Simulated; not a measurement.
**SnPt as a host for H**

Theory: DFT PBE, scalar-relativistic, plane waves, PAW.

Cutoff 420 eV; k points 12×12×8 on the computed 4-atom cell (Γ-centred); Gaussian smearing, width 0.10 eV; no spin polarisation for the host; each changed cell takes a mesh and smearing chosen by its own gap and starts from the host's moments or customary ones, or runs without spin. Cells and atoms are relaxed to the nearest stationary point that keeps the symmetry of their start (forces under 0.02 to 0.04 eV/Å, stress under 0.1 to 0.2 GPa); energies are at zero smearing, without zero-point or thermal terms.

Relaxed host (gap on the mesh 0 eV):

```
CELL_PARAMETERS angstrom
4.18487 0.00000 0.00000
-2.09243 3.62420 0.00000
0.00000 0.00000 5.51013
ATOMIC_POSITIONS crystal
Sn 0.33333 0.66667 0.25000
Sn 0.66667 0.33333 0.75000
Pt 0.00000 0.00000 0.00000
Pt 0.00000 0.00000 0.50000
```

Cases: (1) 2 H in a 1×1×1 repeat of the cell, at (0.333 0.667 0.750), (0.667 0.333 0.250) in fractions of that repeat, 2.42 Å from the nearest atom of the relaxed host; (2) 1 H in a 2×1×1 repeat of the cell, at (0.167 0.667 0.750) in fractions of that repeat, 2.42 Å from the nearest atom of the relaxed host; (3) 1 H in a 2×1×1 repeat of the cell, at (0.500 0.500 0.500) in fractions of that repeat, 1.83 Å from the nearest atom of the relaxed host.

**Question.** Give the energy per H taken from half an H2 molecule (negative: uptake is favourable), the swelling and the final surroundings.

**Answer.**
| case | formula | energy per H (eV) | ΔV (%) | principal strains (%) | nearest host atoms of the first H |
| --- | --- | --- | --- | --- | --- |
| 1 | SnHPt | 2.01 | +6.6 | +4.8 +4.8 -3.1 | 11 (PtSn) from 2.53 Å |
| 2 | Sn4HPt4 | 1.10 | +3.9 | +4.5 -0.2 -0.4 | 2 (Pt) from 1.74 Å |
| 3 | Sn4HPt4 | 0.95 | +1.8 | +6.9 -0.1 -4.7 | 4 (PtSn) from 1.99 Å |

Each ion keeps what symmetry its start has, so a lower place off a symmetric site can be missed, above all for H.

Relaxed structure of case 3, the lowest per ion:

Space group P2/m (No. 10). a = 5.573 Å, b = 3.988 Å, c = 7.665 Å, α = 90.00°, β = 92.89°, γ = 90.00°
| atom | site | symmetry | x | y | z |
| --- | --- | --- | --- | --- | --- |
| Sn | 2n | m | 0.2578 | 0.5000 | 0.1782 |
| Sn | 2m | m | 0.2257 | 0.0000 | 0.6898 |
| Pt | 1a | 2/m | 0.0000 | 0.0000 | 0.0000 |
| Pt | 1f | 2/m | 0.0000 | 0.5000 | 0.5000 |
| Pt | 1d | 2/m | 0.5000 | 0.0000 | 0.0000 |
| Pt | 1h | 2/m | 0.5000 | 0.5000 | 0.5000 |
| H | 1g | 2/m | 0.5000 | 0.0000 | 0.5000 |

Spin-orbit coupling is left out.

Cost: 4 runs of about 22 core-minutes in all, on Arm Neoverse V1 (shared hosts).